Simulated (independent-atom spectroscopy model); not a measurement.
# X-ray reflectivity of ZnO / Si

Simulated: specular X-ray reflectivity by Parratt recursion with Névot-Croce roughness and Henke factors; no beam divergence or background; θ is the grazing angle of incidence, not 2θ. Photon energy 10000 eV; layers from the top.

```tsv
layer	density (g/cm³)	thickness (nm)	roughness of its top (nm)
ZnO	4.88	3.31	0.52
Si	2.33	substrate	0.13
```

```tsv
θ (°)	log₁₀ R
0.1	-0.04
0.15	-0.08
0.2	-0.68
0.25	-1.11
0.3	-1.38
0.35	-1.60
0.4	-1.79
0.45	-1.96
0.5	-2.13
0.55	-2.30
0.6	-2.47
0.65	-2.65
0.7	-2.83
0.75	-3.02
0.8	-3.23
0.85	-3.46
0.9	-3.72
0.95	-4.02
1	-4.37
1.05	-4.81
1.1	-5.32
1.15	-5.43
1.2	-5.13
1.25	-4.89
1.3	-4.75
1.35	-4.66
1.4	-4.62
1.45	-4.61
1.5	-4.63
1.55	-4.67
1.6	-4.72
1.65	-4.80
1.7	-4.89
1.75	-5.00
1.8	-5.12
1.85	-5.27
1.9	-5.42
1.95	-5.60
2	-5.78
2.05	-5.95
2.1	-6.10
2.15	-6.17
2.2	-6.19
2.25	-6.15
2.3	-6.11
2.35	-6.07
2.4	-6.05
2.45	-6.03
2.5	-6.04
2.55	-6.05
2.6	-6.08
2.65	-6.11
2.7	-6.15
2.75	-6.20
2.8	-6.26
2.85	-6.32
2.9	-6.37
2.95	-6.43
3	-6.48
3.05	-6.53
```

The reflectivity stays below one half from 0.2° on. Away from its ends the grid shows 2 minima deeper than 0.02 in log₁₀ R, and log₁₀ R is -6.5 at 3.05°.
